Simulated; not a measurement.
Relaxed YN (rock salt):

```
YN
1.0
    0.00000     4.89567     4.89567
    2.44784     0.00000     2.44784
    2.44784     2.44784     0.00000
N Y
2 2
Cartesian
  0.00000   0.00000   0.00000
  0.00000   2.44784   2.44784
  2.44784   2.44784   2.44784
  2.44784   4.89567   4.89567
```

The numbers are results of r2SCAN (plane waves to 500 eV, PAW, scalar-relativistic), not measurements. k mesh 9×9×9 (Γ-centred), Fermi-Dirac smearing 0.05 eV. YN is run without spin polarisation. YN was relaxed with its symmetry unable to fall.

One atom of the cell was then moved (with its periodic images), all else fixed, and the forces (eV/Å) came out as:

```csv
atom,Fx,Fy,Fz
N1,1.781,0.395,-3.413
N2,-1.272,-0.002,1.503
Y3,-0.852,0.549,2.289
Y4,0.343,-0.942,-0.379
```

Which atom was moved, and by which vector (Å)?

N1, by (-0.29, -0.29, 0.41), 0.57 Å in all.

(A displaced cell: forces are minus the slopes of the energy, force constants its curvatures, and phonons follow from these.)
